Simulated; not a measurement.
W2NS2:
```xyz
5
Lattice="3.0173 0.0000 0.0000 -1.5087 2.6131 0.0000 0.0000 0.0000 38.0000" Properties=species:S:1:pos:R:3 pbc="T T F"
S      0.0000     1.7421    15.9789
W      1.5087     0.8710    17.6059
N      0.0000     0.0000    19.0000
W      0.0000     1.7421    20.3941
S      1.5087     0.8710    22.0211
```
The layer is periodic in x and y and isolated along z.

Relaxed with r²SCAN+D4.

**Question.** Tabulate the total density of states from the unnamed program at the r²SCAN+D4 level (PAW).

**Answer.** States/eV per cell of 5 atoms, means over 0.25 eV bins, energy of the bin centre from the Fermi level.

| E (eV) | total |
|---|---|
| -7.85 | 1.64 |
| -7.60 | 2.50 |
| -7.35 | 3.68 |
| -7.10 | 1.83 |
| -6.85 | 2.56 |
| -6.60 | 2.64 |
| -6.35 | 5.79 |
| -6.10 | 4.17 |
| -5.85 | 3.31 |
| -5.60 | 3.51 |
| -5.35 | 3.66 |
| -5.10 | 3.57 |
| -4.85 | 2.57 |
| -4.60 | 1.80 |
| -4.35 | 3.03 |
| -4.10 | 2.44 |
| -3.85 | 2.94 |
| -3.60 | 2.33 |
| -3.35 | 3.33 |
| -3.10 | 3.43 |
| -2.85 | 2.78 |
| -2.60 | 0.95 |
| -2.35 | 1.09 |
| -2.10 | 2.67 |
| -1.85 | 2.23 |
| -1.60 | 2.09 |
| -1.35 | 1.68 |
| -1.10 | 2.61 |
| -0.85 | 2.05 |
| -0.60 | 1.32 |
| -0.35 | 2.81 |
| -0.10 | 3.37 |
| 0.15 | 2.19 |
| 0.40 | 1.87 |
| 0.65 | 1.80 |
| 0.90 | 2.13 |
| 1.15 | 2.60 |
| 1.40 | 2.13 |
| 1.65 | 2.07 |
| 1.90 | 2.16 |
| 2.15 | 2.48 |
| 2.40 | 4.58 |
| 2.65 | 4.80 |
| 2.90 | 3.30 |
| 3.15 | 5.16 |
| 3.40 | 2.67 |
| 3.65 | 3.30 |
| 3.90 | 2.79 |
| 4.15 | 1.58 |
| 4.40 | 0.99 |
| 4.65 | 2.03 |

Space group P-3m1 (M2XT2 MXene (fcc sites)-type). The layer was typed in or built on a layer type; whether it exists free-standing was not checked. The cell was relaxed with r²SCAN+D4 under the symmetry of its start; whether a distortion lowers the energy is not shown. The workflow began spin-polarised and lost its moments. Scalar-relativistic: spin–orbit coupling is off unless named, which matters more the heavier the elements.

Potentials: the later of the program's two PAW sets.
